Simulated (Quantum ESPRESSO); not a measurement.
```yaml
crystal:
  lattice:
    - [3.72589, 0.00000, 0.00000]
    - [0.00000, 3.72589, 0.00000]
    - [0.00000, 0.00000, 8.74631]
  atoms:
    - { symbol: Lu, position: [0.00000, 0.50000, 0.37604] }
    - { symbol: Lu, position: [0.50000, 0.00000, 0.62396] }
    - { symbol: Br, position: [0.50000, 0.00000, 0.19100] }
    - { symbol: Br, position: [0.00000, 0.50000, 0.80900] }
    - { symbol: O, position: [0.00000, 0.00000, 0.50000] }
    - { symbol: O, position: [0.50000, 0.50000, 0.50000] }
```
The cell was made here from a computed Materials Project entry: Br3 and its equivalents moved by 0.04 Å along (0.00, 0.00, 1.00), space group kept. The parent is LuBrO in P4/nmm; whether this form has been observed was not checked. Stability against distortions was not tested. The layers lie 3.3 Å apart; this gap hangs on dispersion, and neither it nor the stacking was checked against the measured crystal. The run has no spin polarisation.

A lattice sum over point charges, one formal value an element (Lu +3, Br -1, O -2), with no Sternheimer factor, costs far less than a self-consistent run. Taken along the main axis of each site's self-consistent tensor, it gives:

```json
[
 {"site": "Lu (atoms 1, 2)", "V along that axis, point charges (a.u.)": "0.015"},
 {"site": "Br (atoms 3, 4)", "V along that axis, point charges (a.u.)": "-0.015"},
 {"site": "O (atoms 5, 6)", "V along that axis, point charges (a.u.)": "-0.003"}
]
```

Question: How do the values of a PBE PAW density (pw.x of a modified build of Quantum ESPRESSO, JTH datasets) with the all-electron reconstruction of Petrilli and co-workers compare?

Answer: 
```
site  Vzz, PAW (a.u.)  PAW over point charges
----  ---------------  ----------------------
Lu              2.234                     150
Br             -0.941                      64
O               0.092                     -28
```
Along that axis the sign differs on O.  Cores are frozen. Against all-electron runs on small test molecules, this scheme's |Vzz| missed by −5 % on Br, −2 to +6 % on O. Lu had no test against all-electron runs. Spin–orbit coupling is left out, a limit on Lu.
